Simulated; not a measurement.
LiTaO$_{3}$:
```
CELL_PARAMETERS angstrom
      3.91965     0.00000     0.00000
      0.00000     3.91965     0.00000
      0.00000     0.00000     3.99915
ATOMIC_POSITIONS crystal
  Ta 0.50000 0.50000 0.40862
  Li 0.00000 0.00000 0.15064
  O  0.50000 0.50000 0.86650
  O  0.50000 0.00000 0.34012
  O  0.00000 0.50000 0.34012
```

Relaxed with PBEsol. Independent-particle spectrum: no excitons, no local fields, no scissors shift; 0.1 eV broadening; ε₁ of the summed bands alone.

Question: Tabulate the dielectric function from PBEsol (plane waves, PAW).

Answer: 

```
E (eV)  ε₁ xx  ε₂ xx  ε₁ zz  ε₂ zz
------  -----  -----  -----  -----
0.0      4.50   0.00   4.63   0.00
0.4      4.52   0.00   4.64   0.00
0.8      4.56   0.00   4.68   0.00
1.2      4.63   0.00   4.75   0.00
1.6      4.74   0.00   4.85   0.00
2.0      4.90   0.00   5.00   0.00
2.4      5.12   0.00   5.19   0.00
2.8      5.48   0.00   5.46   0.00
3.2      6.22   0.02   5.84   0.00
3.6      6.54   1.00   6.41   0.00
4.0      6.93   1.48   7.38   0.03
4.4      8.06   2.65   9.54   0.41
4.8      7.52   4.74  13.96   4.09
5.2      5.74   5.83   6.08   9.86
5.6      4.69   6.31   4.43   8.59
6.0      3.07   6.81   3.30   9.62
6.4      0.22   6.75  -5.01   8.39
6.8     -0.14   3.75  -2.10   2.58
7.2      0.60   3.02  -0.14   1.17
7.6      0.91   2.66   1.44   1.07
8.0      1.33   1.94   2.63   1.00
8.4      2.07   2.05   6.14   2.32
8.8      2.16   2.34   3.36   7.53
9.2      2.74   2.85   0.13   4.42
9.6      1.21   3.98   0.26   3.99
10.0     1.57   3.35   0.02   3.45
10.4     1.06   3.58   0.23   3.57
10.8     0.93   3.24  -0.16   3.06
11.2     0.10   3.50  -1.52   2.71
11.6    -0.07   3.15  -0.66   1.75
12.0    -0.37   2.38  -0.18   1.62
```

Question: From ε at 4.1 eV (xx: 7.10 + 1.56i), find n, k, the normal reflectivity and the absorption coefficient.

Answer: n = 2.68, k = 0.291, R = 21 %, α = 2kE/ħc = 120000 cm⁻¹.

With all bands, ε∞ without local fields is 4.67 (xx = yy), 4.81 (zz). DFPT, with local fields, gives 4.55 (xx = yy), 4.36 (zz).

Space group P4mm. The start of the workflow was typed in or built on a structure type; neither database checked (COD, Materials Project) lists it. It is not the phase usual at ambient conditions (space group No. 161). The cell was relaxed with PBEsol under the symmetry of its start; of distortions, only those at the zone centre were tested. The run is not spin-polarised. Scalar-relativistic: spin–orbit coupling is off unless named, which matters more the heavier the elements.

Potentials: the earlier of the program's two PAW sets. The files were generated under PBE; for other functionals the program regenerates the frozen cores, and for LDA and PBEsol the local potential too.
